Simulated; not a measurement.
Starting cell, BiPt (NiAs type):

```xyz
4
Lattice="4.4267 0.0000 0.0000 -2.2134 3.8336 0.0000 0.0000 0.0000 5.5747" Properties=species:S:1:pos:R:3 pbc="T T T"
Bi     0.0000     2.5558     1.3937
Bi     2.2134     1.2779     4.1810
Pt     0.0000     0.0000     2.7874
Pt     0.0000     0.0000     0.0000
```

Scan: atom 1 (Bi, nearest neighbour Pt at 2.911 Å; its periodic images, 4.4 Å or more away, move with it) is displaced along Cartesian x, direction (1.000, 0.000, 0.000) in Cartesian axes, by s. The other atoms stay.

These are PBE (plane waves to 420 eV, PAW, scalar-relativistic) values and carry that method's errors. k mesh 10×10×7 (Γ-centred), Fermi-Dirac smearing 0.05 eV. E stands for the smeared free energy. With partly filled bands, energies and forces of such displacements shift with the k mesh and the smearing. BiPt is run without spin polarisation. BiPt was relaxed with its symmetry unable to fall. Spin-orbit coupling is left out, though Bi and Pt are heavy. The zero of ΔE is the undisplaced structure. The last digit holds for this mesh only.

```
s (Å)   ΔE (meV/cell)
------  -------------
-0.580         1076.3
-0.464       withheld
-0.348          349.4
-0.232          150.0
-0.116           36.7
0.000             0.0
0.116            36.7
0.232           150.0
0.348           349.4
0.464        withheld
0.580          1076.3
```

Task: Fit an even polynomial form (powers 2, 4) to the given rows and predict ΔE at s = -0.464.

Result: Least squares on the 9 given rows: ΔE = (2708)·s² + (1460)·s⁴, in meV/cell with s in Å; root-mean-square residual 0.05 meV/cell. At -0.464 the fit gives 650.7 meV/cell; the calculation gives 651.0 meV/cell, so the interpolation is off by -0.3 (-0.0 %). The quadratic term alone would give 583.0 meV/cell.

(For displaced atoms, the force is minus the slope of the energy, and its curvature is a force constant, which sets phonon frequencies.)
